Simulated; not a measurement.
## Is this Ge₂F stable against decomposition?

All numbers below come from DFT PBE, scalar-relativistic, plane waves, PAW. All cells share a 420 eV cutoff and Γ-centred k meshes spaced at most about 0.3 Å⁻¹ (about 0.25 or finer for metals, 2π included). No spin polarisation.

The zero of energy is the elements' standard structures at the same level (F₂ as a molecule); no fitted shifts are applied.

Temperature and zero-point effects are left out. Weakly bound directions are ill-defined at this level, which has no dispersion term (Ge2F P4_2/nmc, GeF2 P2_12_12_1).

The competitors are the elements and 5 reference phases of this chemical system (from databases or known types: Ge3F8, Ge5F12, Ge7F16, GeF2, GeF4), relaxed at the same level; other known phases may be missing.

The candidate was reached from: ZnCl2 type (P4_2/nmc).

```
Ge F
1.0
     2.79222    0.00000    0.00000
     0.00000    2.79222    0.00000
     0.00000    0.00000   12.82971
Ge F
4 2
Direct
  0.00000 0.50000 0.15046
  0.00000 0.50000 0.65046
  0.50000 0.00000 0.34954
  0.50000 0.00000 0.84954
  0.00000 0.00000 0.00000
  0.50000 0.50000 0.50000
```

Q: Where does it stand against these competitors?

A: Not stable. Its formation energy is -0.570 eV/atom. The lowest competing mixture at this composition is this:

```tsv
phase	space group	source	share of atoms	ΔE_f (eV/atom)
Ge	-	element	0.5000	-0.0032
GeF2	P2_12_12_1 (No. 19)	COD	0.5000	-2.095
```

The lowest database cell of Ge (-0.0032) lies slightly below the reference, hence the non-zero entry.

The mixture lies at -1.049 eV/atom, and the candidate lies 0.48 eV/atom above it. The candidate matches no cell in the subsets of the Crystallography Open Database and the Materials Project at hand. A phase this far over the hull is unlikely to be made.
